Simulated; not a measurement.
FeH$_{4}$Cl$_{2}$O$_{2}$ in space group C2/m (No. 12; Fe on 2a, H on 8j, Cl on 4i, O on 4g) at seven volumes, r²SCAN+D4 (plane waves, PAW), shape and atoms relaxed at each. One row is withheld.

```csv
V (Å³/atom),P (GPa),gap on the k-mesh (eV)
11.020,3.16,0.85
11.383,1.83,0.89
11.746,0.80,0.93
12.109,0.00,0.96
12.473,-0.62,1.00
12.836,-1.06,1.02
13.199,?,?
```

### Question
Fit the shown pressures and predict the withheld one.

### Answer
Third-order Birch–Murnaghan: P = (3/2)B₀(x^(7/2) − x^(5/2))[1 + (3/4)(B′ − 4)(x − 1)] with x = (V₀/V)^(2/3). Least squares on the six rows gives V₀ = 12.108 Å³/atom, B₀ = 23.21 GPa, B′ = 8.07. At V = 13.199, x = 0.9441 and P = -1.40 GPa. The run itself gave -1.39 GPa.

### Question
Do the same for the gap.

### Answer
A parabola in y = ln(V/V₀) gives E_g = 0.96 + (1.1)y + (-1)y² eV; at y = 0.0863 that is 1.05 eV. The run gave 1.04 eV.

The first step of the workflow began from a Materials Project structure, measured or hypothetical; the Crystallography Open Database files this formula in space group No. 12, but the cells were not matched. Its standing as an ambient phase is unchecked. Symmetry was held in the r²SCAN+D4 relaxation; its stability against distortions is not shown here. Magnetic state: ferromagnetic, the only order run, not a proven ground state. The cell computed holds one magnetic atom, so no antiferromagnetic order was within reach. Other orbital occupations within this spin state were not tried. No Hubbard U is applied.

Potentials: the later of the program's two PAW sets.
